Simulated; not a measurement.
input.yaml

```yaml
crystal:
  lattice:
    - [0.0, 2.6373038728, 2.6373038729]
    - [2.9593681529, -0.32206428, 2.9593681529]
    - [2.6373038728, 2.6373038729, 0.0]
  atoms:
    - { symbol: Na, position: [-0.0032267797, 0.0096803391, -0.0032267797] }
    - { symbol: B, position: [0.5032267797, 0.4903196609, 0.5032267797] }
basis:
  ecutwfc: 420
kpoints:
  mp_grid: { grid: [12, 12, 12] }
hamiltonian:
  xc: pbe
scf:
  occupations: { method: gaussian, width: 0.1 }
output:
  forces: true
  stress: true
  eigenvalues: true
```

It can be run as
```bash
dft run input.yaml --threads 1 --pin off --backend cpu --events-out ev --progress --plain --runs-dir out  # memory cap (--max-ram) not shown
```

All numbers below come from an electronic-structure code, DFT PBE, scalar-relativistic, plane waves, PAW.

Part of what the program printed, abridged:

```
Pseudopotentials: kind: paw
Pseudopotential: Na, paw, valence charge 9, recommended cutoff 420 eV (normal)
Pseudopotential: B, paw, valence charge 3, recommended cutoff 420 eV (normal)
Functional definition: PBE
Crystal: 2 atoms, lattice volume = 43.407 Å³
Basis set: ecut = 420 eV, 847 PW (Γ), exchange–correlation on 50×60×50 points (8 copies of the dense FFT grid, shifted against one another)
Bands: 10, of which v1, the nominal top of the filled ones, is band 6 counted from 1 (5 counted from 0)
Symmetry: 6 space group operations
Space group: R3m (ITA 160), of the structure as read, at distance tolerance 3.5e-5 Å
k-points: 189 of 1728 (time reversal used)
Initial density: superposition of atomic densities (neutral atoms: chi_scale 0, normalization atom), corrected by the library's trained network
Initial wavefunctions: pseudopotential atomic-orbital guess
Functional: x = pbe(κ = 0.804, μ = 0.21951497), c = pbe(β = 0.06672455)
SCF iter   1: F=—  HF=-1638.603472 eV  |F-HF|=—  |Δ(HF+E_count)|=         —  Δρ=2.19e-3  dr2=3.26e-3  ethr=1.77e-3  ⟨swp⟩=5.3  Hψ=10401  notcnv=0
SCF iter   2: F=—  HF=-1638.602899 eV  |F-HF|=—  |Δ(HF+E_count)|=   5.73e-4  Δρ=1.12e-3  dr2=8.23e-4  ethr=2.71e-5  ⟨swp⟩=1.5  Hψ=3529  notcnv=0
SCF iter   3: F=—  HF=-1638.602990 eV  |F-HF|=—  |Δ(HF+E_count)|=   9.07e-5  Δρ=3.51e-4  dr2=9.38e-5  ethr=6.86e-6  ⟨swp⟩=1.9  Hψ=2184  notcnv=0
SCF iter   4: F=—  HF=-1638.602968 eV  |F-HF|=—  |Δ(HF+E_count)|=   2.19e-5  Δρ=7.39e-5  dr2=4.62e-6  ethr=7.82e-7  ⟨swp⟩=1.9  Hψ=2206  notcnv=0
SCF iter   5: F=—  HF=-1638.602967 eV  |F-HF|=—  |Δ(HF+E_count)|=   8.19e-7  Δρ=2.08e-5  dr2=1.57e-7  ethr=3.85e-8  ⟨swp⟩=2.0  Hψ=2252  notcnv=0
SCF iter   6: F=-1638.602967 eV  HF=-1638.602967 eV  |F-HF|=1.37e-8  |Δ(HF+E_count)|=   3.99e-8  Δρ=6.22e-6  dr2=2.36e-8  ethr=8.33e-10  ⟨swp⟩=5.2  Hψ=8330  notcnv=0
SCF 1 converged in 6 iterations: F = -1638.602967 eV  dr2 = 2.36e-8
SCF converged after 6 iterations
Free energy (F): -1638.602967 eV
Harris-Foulkes:  -1638.602967 eV  (|F-HF|=1.37e-8)
Internal energy: -1638.596301 eV  (E = F + TS)
E sigma→0 (E₀):  -1638.599634 eV
Entropy (-TS):   -0.006666 eV (-3.333 meV/atom)
Fermi energy:    2.070055 eV
--- Per-component energies (eV) ---
  E_band       = -229.864688
  E_kinetic    = 154.798828
  E_local      = -1425.520770  (includes V_loc(G=0)·N_el)
  E_nonlocal   = 130.985433
  E_hartree    = 516.712949
  E_xc         = -65.971239
  E_vxc        = -81.398236  (∫ρ·V_xc dr)
  E_paw        = -341.428752  (= ΣΔE_a)
  E_vpaw       = -42.154332  (= ΣTr[D̂ρ^β])
  E_aug_tail   = -0.000039  (compensation charges beyond the density's cutoff)
  E_ewald      = -608.172711
  E_smearing   = -0.006666  (= −TS)
--- Forces (eV/Å), atoms counted from 1 ---
  atom   1  Na    -0.07938089     0.07938089    -0.07938089
  atom   2  B      0.07938330    -0.07938330     0.07938330
--- Stress (GPa, compression-positive) ---
       -2.585993      -0.333071       0.333071
       -0.333071      -2.585993      -0.333071
        0.333071      -0.333071      -2.585993
  P = ⅓ Tr σ = -2.5860 GPa (-25.860 kbar)
--- Band table (eV; the first three rows and the last of 189) ---
  k-point 0: bands = ["-49.2898", "-21.2060", "-21.2060", "-21.2048", "-4.7878", "3.4466", "4.5759", "4.5759", "7.6728", "10.9945"]
  k-point 1: bands = ["-49.2897", "-21.2083", "-21.2065", "-21.2048", "-4.7068", "3.4127", "4.2750", "4.5195", "7.8340", "11.1815"]
  k-point 2: bands = ["-49.2894", "-21.2147", "-21.2077", "-21.2046", "-4.4696", "3.2370", "3.6279", "4.3729", "8.1537", "11.1392"]
  k-point 188: bands = ["-49.2881", "-21.2301", "-21.2278", "-21.2061", "-2.6273", "1.3137", "1.9194", "2.8441", "9.2881", "9.3731"]
```

The calculation finished and met its thresholds.

The PBE single point behind this (2 atoms in its input) took 3.4 s of wall time on one thread (processor not recorded). The program was a development build.
